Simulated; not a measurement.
# Nb2OSSe as a free-standing sheet: computed properties

Nb$_{2}$OSSe:
```yaml
crystal:
  lattice:
    - [4.05887, 0.00000, 0.00000]
    - [0.00000, 4.05887, 0.00000]
    - [0.00000, 0.00000, 33.00000]
  atoms:
    - { symbol: O, position: [0.00000, 0.00000, 0.48016] }
    - { symbol: Nb, position: [0.50000, 0.00000, 0.49738] }
    - { symbol: Nb, position: [0.00000, 0.50000, 0.49738] }
    - { symbol: Se, position: [0.50000, 0.50000, 0.55180] }
    - { symbol: S, position: [0.50000, 0.50000, 0.44820] }
```
Free-standing layer in the xy plane with vacuum along z and no interaction between images.

Method: PBE (plane waves, PAW). Lattice and atoms are relaxed at this level; other levels are named.

### Structure

```json
{
  "In-plane lattice": "a = 4.059 Å",
  "distance_between_the_outermost_nuclei": "3.42 Å"
}
```

### Electronic structure

```json
{
 "electronic_character": "metallic",
 "work_function": "4.58 from the upper, 5.17 eV from the lower vacuum level",
 "step_of_the_vacuum_level_across_the_layer": "0.59 eV",
 "Gap with spin–orbit coupling": "none"
}
```

Space group P4mm (V2Se2O-type). The layer was typed in or built on a layer type; whether it exists free-standing was not checked. The PBE relaxation kept the symmetry of its start; its stability against distortions is not shown here. The workflow began spin-polarised and lost its moments. Spin–orbit coupling is left out wherever it is not named.

Potentials: the later of the program's two PAW sets.
